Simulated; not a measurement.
Crystals of one structure type (zinc blende), relaxed and computed with plane-wave PAW PBE.

```csv
crystal,a (Å),gap (eV),ΔH_f (eV/atom)
BAs,4.809,1.20,-0.03
AlAs,?,?,?
GaAs,5.745,0.16,-0.35
InAs,6.186,none,-0.24
```

Some entries are withheld; supply them.


- AlAs, a (Å): 5.728
- AlAs, gap (eV): 1.50
- AlAs, ΔH_f (eV/atom): -0.49

All cells were relaxed under the symmetry of their starts (and spin orders); stability against distortions was not tested throughout. Spin–orbit coupling is left out wherever it is not named.

Potentials: the later of the program's two PAW sets.

Formation energies count from the lowest solids of the elements computed at the same level, not from gases.
